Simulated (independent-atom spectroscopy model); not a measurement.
## Ion backscattering of Sm₃Co₁₁B₄

Material: Sm₃Co₁₁B₄, density 8.831 g/cm³ (from a DFT-relaxed cell). Simulated ion backscattering from a thin film (Rutherford cross sections with L'Ecuyer screening, mean atomic weights, no energy loss or resonances); ideal resolution, and atoms about as light as the ion give no peak.

Conditions: 0.3 MeV ¹H ions, scattering angle 170°.

```tsv
energy (keV)	assignment	relative intensity	kinematic factor	cross section (b/sr)
207.0	B	0.89	0.6901	0.359
280.3	Co	71.5	0.9344	10.5
292.1	Sm	100.0	0.9738	53.9
```

Task: How do the shares of the listed intensity compare with the atomic fractions?

Result: Sm: 58.0 % of the intensity, 16.7 % of the atoms; Co: 41.5 % of the intensity, 61.1 % of the atoms; B: 0.5 % of the intensity, 22.2 % of the atoms. The Rutherford cross section grows roughly as Z².
